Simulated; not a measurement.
# Sc2Al and its competing phases

Computed with DFT PBE, scalar-relativistic, plane waves, PAW. All cells share a 420 eV cutoff and Γ-centred k meshes spaced at most about 0.3 Å⁻¹ (about 0.25 or finer for metals, 2π included). No spin polarisation.

The zero of energy is the elements' standard structures at the same level; no fitted shifts are applied.

All energies are static (0 K, no zero-point motion).

The competitors are the elements and 5 reference phases of this chemical system (from databases or known types: Sc2Al, Sc3Al, ScAl, ScAl2, ScAl3), relaxed at the same level; other known phases may be missing.

The candidate was reached from: Sc and Al ordered on bcc sites.

```cif
data_structure
_symmetry_space_group_name_H-M 'P 1'
_symmetry_Int_Tables_number 1
_cell_length_a 4.7887
_cell_length_b 4.7887
_cell_length_c 3.2297
_cell_angle_alpha 90.000
_cell_angle_beta 90.000
_cell_angle_gamma 120.000
_cell_volume 64.14
loop_
_atom_site_label
_atom_site_type_symbol
_atom_site_fract_x
_atom_site_fract_y
_atom_site_fract_z
_atom_site_occupancy
Sc1 Sc 0.66667 0.33333 0.70919 1
Sc2 Sc 0.33333 0.66667 0.29081 1
Al1 Al 0.00000 0.00000 0.00000 1
```

Problem. Where does it stand against these competitors?

Solution. Not the lowest form: another structure of the same formula lies lower. Its formation energy is -0.219 eV/atom. The lowest competing phase at this composition is this:

| phase | space group | source | share of atoms | ΔE_f (eV/atom) |
| --- | --- | --- | --- | --- |
| Sc2Al | P6_3/mmc (No. 194) | Materials Project | 1.0000 | -0.350 |

The candidate lies 131 meV/atom above this phase (130 meV/atom from unrounded values). The candidate matches no cell in the subsets of the Crystallography Open Database and the Materials Project at hand. It is metastable at best. Whether it is a true minimum wasn't tested by phonons.
